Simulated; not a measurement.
HfN (rock salt, Fm-3m) at seven volumes, LDA in a plane-wave PAW code, scaled uniformly. One row is withheld.

| V (Å³/atom) | P (GPa) |
|---|---|
| 10.147 | 34.75 |
| 10.482 | ? |
| 10.816 | 9.81 |
| 11.151 | 0.01 |
| 11.485 | -8.36 |
| 11.820 | -15.51 |
| 12.154 | -21.62 |

Problem. Fit the shown pressures and predict the withheld one.

Solution. P = (3/2)B₀(x^(7/2) − x^(5/2))[1 + (3/4)(B′ − 4)(x − 1)] with x = (V₀/V)^(2/3). Least squares on the six rows gives V₀ = 11.151 Å³/atom, B₀ = 301 GPa, B′ = 4.24. At V = 10.482, x = 1.0421 and P = 21.24 GPa. The run itself gave 21.30 GPa.

The LDA relaxation kept the symmetry of its start; of distortions, only those at the zone centre were tested. The run is not spin-polarised. Spin–orbit coupling is left out wherever it is not named.

Potentials: the earlier of the program's two PAW sets. The files were generated under PBE; for other functionals the program regenerates the frozen cores, and for LDA and PBEsol the local potential too.
